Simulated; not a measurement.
hypothetical Ti (diamond)

```
CELL_PARAMETERS angstrom
      0.00000     2.83954     2.83954
      2.83954     0.00000     2.83954
      2.83954     2.83954     0.00000
ATOMIC_POSITIONS crystal
  Ti 0.25000 0.25000 0.25000
  Ti 0.00000 0.00000 0.00000
```

The slice is a {100} plane (indices of the conventional cell) through the point (0.250, 0.250, 0.250) (fractional), spanned by u = [100] and v = [0 1 -1] in vectors of this cell: u (4.02 Å) and v (4.02 Å, at 90° to u). It covers one period; positions are fractions (u, v).

Computed with PBE (plane waves to 420 eV, PAW, scalar-relativistic). k mesh 14×14×14. These are valence fields of a PAW run, semicore shells included where kept as valence: close to a nucleus they are smooth pseudo fields. Ti is run without spin polarisation. Ti was placed on the diamond prototype; in this space group it isn't among the measured cells at hand, so it is a hypothetical phase, unless it forms under other conditions; the measured cells at hand have space group No. 194 (hcp, the stable phase at ambient conditions) or 229 (bcc, the high-temperature phase). Ti was relaxed with its symmetry unable to fall.

Three fields on this plane, each scaled to ten steps between its own extremes (0 low, 9 high; the total valence density on a logarithmic scale, the potential cut 8 eV below its top; x marks points blanked near nuclei; v = 0 in the bottom row):

Map A
```
|xxxxxx9765544455679xxxxx|
|xxxxxx8655444445568xxxxx|
|xxxxxx7654444444567xxxxx|
|xxxxx865443333344568xxxx|
|xxxx86544333333344568xxx|
|998765443322222334456789|
|776654433221112233445667|
|665544332111111123344556|
|555443321110001112334455|
|554433221100000112233445|
|444433211000000011233444|
|444433211000000011233444|
|444433211000000011233444|
|554433221100000112233445|
|555443321110001112334455|
|665544332111111123344556|
|776654433221112233445667|
|998765443322222334456789|
|xxxx86544333333344568xxx|
|xxxxx865443333344568xxxx|
|xxxxxx7654444444567xxxxx|
|xxxxxx8655444445568xxxxx|
|xxxxxx9765544455679xxxxx|
|xxxxxx9765544455679xxxxx|
```

Map B
```
|xxxxxx1036655566301xxxxx|
|xxxxxx0047765677400xxxxx|
|xxxxxx0157766677510xxxxx|
|xxxxx003788767887300xxxx|
|xxxx00258987678985200xxx|
|110002589987678998520001|
|000135899976567999853100|
|334578999764446799987543|
|667789997543334579998776|
|667788876432123467888776|
|556677764321112346777665|
|555666654311011345666655|
|556677764321112346777665|
|667788876432123467888776|
|667789997543334579998776|
|334578999764446799987543|
|000135899976567999853100|
|110002589987678998520001|
|xxxx00258987678985200xxx|
|xxxxx003788767887300xxxx|
|xxxxxx0157766677510xxxxx|
|xxxxxx0047765677400xxxxx|
|xxxxxx1036655566301xxxxx|
|xxxxxx1036655566301xxxxx|
```

Map C
```
|xxxxxx0013444443100xxxxx|
|xxxxxx0023444443200xxxxx|
|xxxxxx0134555554310xxxxx|
|xxxxx002456666654200xxxx|
|xxxx00245667776654200xxx|
|000002456777777765420000|
|000124567888888876542100|
|112345678889998887654321|
|333456788999999988765433|
|344566788999999988766544|
|444567789999999998776544|
|444567789999999998776544|
|444567789999999998776544|
|344566788999999988766544|
|333456788999999988765433|
|112345678889998887654321|
|000124567888888876542100|
|000002456777777765420000|
|xxxx00245667776654200xxx|
|xxxxx002456666654200xxxx|
|xxxxxx0134555554310xxxxx|
|xxxxxx0023444443200xxxxx|
|xxxxxx0013444443100xxxxx|
|xxxxxx0013344433100xxxxx|
```

### Question
Assign the maps to these fields: electron localisation function (ELF); valence electron density; electrostatic potential energy of an electron, from the cell's mean.

### Answer
A is the valence electron density; B is the electron localisation function (ELF); C is the electrostatic potential energy of an electron, from the cell's mean.
